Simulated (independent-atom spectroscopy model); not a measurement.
# Sr₂MgIrO₆: electron backscattering and penetration

Material: Sr₂MgIrO₆, density 6.392 g/cm³ (from a DFT-relaxed cell). Monte Carlo simulation with 6000 electron tracks, free-atom Dirac elastic cross sections and the Joy-Luo stopping power; no straggling, secondaries or channelling.

Beam tilt 60° from the normal.

```csv
beam (keV),backscatter coefficient,mean exit energy / beam energy,depth holding 99 % of tracks (nm),median deposition depth (nm),radius holding 90 % of exits (nm)
5,0.51,0.75,150,34,90
7,0.51,0.77,250,62,150
50,0.54,0.80,6000,1600,3500
```

Run: 1.4 s of CPU time on 1 thread of Intel(R) Xeon(R) Processor @ 2.60GHz (shared host), peak memory 0.87 GiB.
